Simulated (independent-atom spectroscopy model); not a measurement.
Calculated for a thin film: kinematic factor at the mean atomic weight, Rutherford cross section in the laboratory frame with L'Ecuyer screening, area = atoms × cross section. Energy loss, isotope splitting and nuclear resonances are left out, resolution is ideal, and atoms about as light as the ion give no peak. Conditions: 2 MeV ⁴He ions, scattering angle 120°.

Task: Which composition gives this spectrum?

| energy (keV) | relative intensity |
| --- | --- |
| 1607 | 50.0 |
| 1808 | 100.0 |

In this model the signal per atom, relative to the largest, is 0.250 for the peak at 1607, 1.00 for the peak at 1808.

A. Mn₃Sn
B. Mn₂Sn
C. MnSn₂
D. Mn₃Sn₂

Result: B. Assignments: 1607 Mn, 1808 Sn. Intensity over signal per atom gives Mn 50.0/0.250 ≈ 200, Sn 100.0/1.00 ≈ 100, in the ratio 2 : 1.
